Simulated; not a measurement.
Co3O4 in space group Fd-3m (No. 227; Co on 16d, Co on 8a, O on 32e) at seven volumes, plane-wave PAW PBEsol, atoms relaxed at each in a fixed cubic cell. One row is withheld.

| V (Å³/atom) | P (GPa) |
|---|---|
| 8.243 | 27.54 |
| 8.515 | ? |
| 8.786 | 7.67 |
| 9.058 | -0.02 |
| 9.330 | -6.54 |
| 9.602 | -12.04 |
| 9.873 | -16.67 |

### Question
Fit the shown pressures and predict the withheld one.

### Answer
Third-order Birch–Murnaghan: P = (3/2)B₀(x^(7/2) − x^(5/2))[1 + (3/4)(B′ − 4)(x − 1)] with x = (V₀/V)^(2/3). Least squares on the six rows gives V₀ = 9.057 Å³/atom, B₀ = 235.5 GPa, B′ = 4.59. At V = 8.515, x = 1.0420 and P = 16.75 GPa. The run itself gave 16.77 GPa.

The workflow started from a Materials Project entry (that database holds measured and hypothetical structures alike); the Crystallography Open Database files this formula in space group No. 227, but the cells were not matched. Whether it is the stable phase at ambient conditions was not checked. Symmetry was held in the PBEsol relaxation, as lowered by the spin order; whether a distortion lowers the energy is not shown. Spin order of the final state: antiferromagnetic, chosen from 2 collinear starts compared on coarse meshes (ties went to the first, and starts can fall back to one state), not a proven ground state. No Hubbard U is applied.

Potentials: the later of the program's two PAW sets.
